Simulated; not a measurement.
Input file for the program:

Input:
```yaml
crystal:
  lattice:
    - [4.4944389868, 0.0, 0.0]
    - [0.0, 4.4944389868, 0.0]
    - [0.0, 0.0, 4.4944389868]
  atoms:
    - { symbol: Sc, position: [0.0, 0.0, 0.0] }
    - { symbol: In, position: [0.0, 0.5, 0.5] }
    - { symbol: In, position: [0.5, 0.0, 0.5] }
    - { symbol: In, position: [0.5, 0.5, 0.0] }
kpoints:
  mp_grid: { grid: [9, 9, 9] }
  band_path:
    path:
      - [[0.0, 0.0, 0.0], [0.0, 0.5, 0.0], [0.5, 0.5, 0.0], [0.0, 0.0, 0.0], [0.5, 0.5, 0.5], [0.0, 0.5, 0.0]]  # Γ-X-M-Γ-R-X
      - [[0.5, 0.5, 0.5], [0.5, 0.5, 0.0]]  # R-M
    npoints: 18
hamiltonian:
  xc: r2scan
  pseudopotentials: { kind: paw }
scf:
  n_extra_bands: 8
  convergence: { dr2_threshold: 0.0000000001 }
  occupations: { method: gaussian, width: 0.1 }
checkpoint: { write: metal.run }
output:
  forces: true
  stress: true
  eigenvalues: true
  cutoff_correction: 700 eV
  dos:
    e_range: [-15.0, 12.0]
    de: 0.05
    nscf_kmesh: { grid: [14, 14, 14] }
    projected: { site_lists: { cell: [In, Sc] } }
```

Output (shortened):

```
Pseudopotential: Sc, paw, valence charge 11
Pseudopotential: In, paw, valence charge 13
Functional definition: r2SCAN
Crystal: 4 atoms, lattice volume = 90.788 Å³
Basis set: ecut = 500 eV, 2325 PW (Γ), exchange–correlation on 144×144×144 points (64 copies of the dense FFT grid, shifted against one another)
Bands: 33, of which v1, the nominal top of the filled ones, is band 25 counted from 1 (24 counted from 0)
Symmetry: 48 space group operations
Space group: Pm-3m (ITA 221), of the structure as read, at distance tolerance 4.5e-5 Å
k-points: 35 of 729
SCF iter   1: F=—  HF=-18977.639950 eV  |F-HF|=—  |Δ(HF+E_count)|=         —  Δρ=1.11e-2  dr2=1.33e-1  dr2_τ=1.61e-2  ethr=1.77e-3  ⟨swp⟩=6.1  Hψ=4815  notcnv=0  defer=3
preconditioner: auto → Kerker (q_TF=auto, 2.470 Å⁻¹)
SCF iter   2: F=—  HF=-18977.665919 eV  |F-HF|=—  |Δ(HF+E_count)|=   2.60e-2  Δρ=3.92e-3  dr2=1.44e-2  dr2_τ=1.03e-3  ethr=2.66e-4  ⟨swp⟩=2.8  Hψ=2489  notcnv=0  defer=75
preconditioner: auto → Resta (q_TF=auto, 2.470 Å⁻¹)
SCF iter   3: F=—  HF=-18977.664732 eV  |F-HF|=—  |Δ(HF+E_count)|=   1.19e-3  Δρ=1.24e-3  dr2=1.80e-3  dr2_τ=7.11e-5  ethr=2.88e-5  ⟨swp⟩=2.8  Hψ=1931  notcnv=0  defer=75
SCF iter   4: F=—  HF=-18977.665222 eV  |F-HF|=—  |Δ(HF+E_count)|=   4.90e-4  Δρ=2.54e-4  dr2=1.02e-4  dr2_τ=1.40e-6  ethr=3.60e-6  ⟨swp⟩=2.0  Hψ=1287  notcnv=0  defer=75
SCF iter   5: F=—  HF=-18977.665268 eV  |F-HF|=—  |Δ(HF+E_count)|=   4.65e-5  Δρ=7.19e-5  dr2=3.64e-6  dr2_τ=1.79e-7  ethr=2.04e-7  ⟨swp⟩=2.7  Hψ=1896  notcnv=0  defer=75
SCF iter   6: F=—  HF=-18977.665274 eV  |F-HF|=—  |Δ(HF+E_count)|=   5.23e-6  Δρ=1.87e-5  dr2=4.15e-7  dr2_τ=8.63e-9  ethr=7.28e-9  ⟨swp⟩=2.0  Hψ=1830  notcnv=0  defer=75
SCF iter   7: F=—  HF=-18977.665274 eV  |F-HF|=—  |Δ(HF+E_count)|=   1.83e-7  Δρ=7.93e-6  dr2=9.00e-8  dr2_τ=4.05e-9  ethr=8.30e-10  ⟨swp⟩=2.9  Hψ=1959  notcnv=0  defer=75
SCF iter   8: F=—  HF=-18977.665274 eV  |F-HF|=—  |Δ(HF+E_count)|=   2.75e-8  Δρ=3.04e-6  dr2=8.83e-9  dr2_τ=4.97e-11  ethr=1.80e-10  ⟨swp⟩=2.0  Hψ=1290  notcnv=0  defer=75
SCF iter  10: F=-18977.665274 eV  HF=-18977.665274 eV  |F-HF|=3.64e-12  |Δ(HF+E_count)|=  3.53e-10  Δρ=1.12e-7  dr2=1.42e-11  dr2_τ=4.60e-13  ethr=1.00e-12  ⟨swp⟩=10.2  Hψ=5163  notcnv=0
SCF 1 converged in 10 iterations: F = -18977.665274 eV  dr2 = 1.42e-11
NSCF: frozen V_eff on 110 k-points
NSCF: frozen V_eff on 120 k-points
SCF converged after 10 iterations
Free energy (F): -18977.665274 eV
Harris-Foulkes:  -18977.665274 eV  (|F-HF|=3.64e-12)
Internal energy: -18977.659539 eV  (E = F + TS)
E sigma→0 (E₀):  -18977.662407 eV
Entropy (-TS):   -0.005735 eV (-1.434 meV/atom)
Estimated correction to a cutoff of 700 eV: -0.003807 eV
Fermi energy:    11.980192 eV
--- Per-component energies (eV) ---
  E_band       = -190.227740
  E_kinetic    = 991.288788
  E_local      = -3791.176641  (includes V_loc(G=0)·N_el)
  E_nonlocal   = 1182.304941
  E_hartree    = 1458.282156
  E_xc         = -706.080078
  E_vxc        = -466.966451  (∫ρ·V_xc dr)
  E_paw        = -13513.678879  (= ΣΔE_a)
  E_vpaw       = -1054.642643  (= ΣTr[D̂ρ^β])
  E_aug_tail   = 0.000028  (compensation charges beyond the density's cutoff)
  E_vtau       = 32.399821  (kinetic-family band-sum trace: ∫τ·v_τ [+ j·A + Jᵃ·Aᵃ] dr)
  E_ewald      = -4601.258001
  E_core_change = 2.658146  (= ΣΔE_core)
  E_smearing   = -0.005735  (= −TS)
  E_closure    = 0.000000  (closes the sum)
  Σ components = -18977.665274   (vs F -18977.665274, Δ=0.00e0)
  [band-id]    e_kinetic+e_local+e_nonlocal+2·e_hartree+e_vxc+e_vpaw+e_augmentation_tail+e_vtau = -190.227845   (vs E_band -190.227740, Δ=-1.05e-4)
--- Forces (eV/Å), atoms counted from 1 ---
  atom   1  Sc     0.00000000     0.00000000     0.00000000
  atom   2  In     0.00000000     0.00000000     0.00000000
  atom   3  In     0.00000000     0.00000000     0.00000000
  atom   4  In     0.00000000     0.00000000     0.00000000
  max |Σ_I F_I| component: 0.0 eV/Å
--- Stress (GPa, compression-positive) ---
        0.000153       0.000000       0.000000
        0.000000       0.000153       0.000000
        0.000000       0.000000       0.000153
  P = ⅓ Tr σ = 0.0002 GPa (0.002 kbar)
--- Band table (eV; the first three rows and the last of 35) ---
  k-point 0: bands = ["-40.2142", "-17.8723", "-17.8723", "-17.8723", "-3.6994", "-3.6862", "-3.6862", "-3.6862", "-3.4456", "-3.4456", "-3.2290", "-3.2290", "-3.2290", "-3.1357", "-3.1357", "-2.9344", "-2.9116", "-2.9116", "-2.9116", "1.6229", "9.3456", …
  k-point 1: bands = ["-40.2142", "-17.8735", "-17.8724", "-17.8724", "-3.6834", "-3.6817", "-3.6667", "-3.6667", "-3.4411", "-3.4306", "-3.2336", "-3.2287", "-3.2287", "-3.1479", "-3.1353", "-2.9459", "-2.9372", "-2.9372", "-2.9116", "1.7270", "8.1649", …
  k-point 2: bands = ["-40.2141", "-17.8766", "-17.8724", "-17.8724", "-3.6698", "-3.6390", "-3.6098", "-3.6098", "-3.4292", "-3.3888", "-3.2455", "-3.2289", "-3.2289", "-3.1835", "-3.1348", "-3.0085", "-3.0085", "-2.9783", "-2.9116", "2.0379", "6.7842", …
  k-point 34: bands = ["-40.2135", "-17.8792", "-17.8790", "-17.8790", "-3.5492", "-3.5333", "-3.5333", "-3.5214", "-3.4294", "-3.4294", "-3.4149", "-3.2349", "-3.2184", "-3.2184", "-3.1605", "-3.1605", "-2.9637", "-2.9637", "-2.9466", "6.2157", "6.8832", …
```

Cost: roughly 50 core-seconds on shared cores.

The workflow started from a Materials Project entry (that database holds measured and hypothetical structures alike); the Crystallography Open Database files this formula in space group No. 221, but the cells were not matched. Whether it is the stable phase at ambient conditions was not checked. The r²SCAN relaxation kept the symmetry of its start; its stability against distortions is not shown here. No spin polarisation was allowed. Spin–orbit coupling is left out wherever it is not named.

Potentials: the later of the program's two PAW sets.

The program is a plane-wave DFT code.
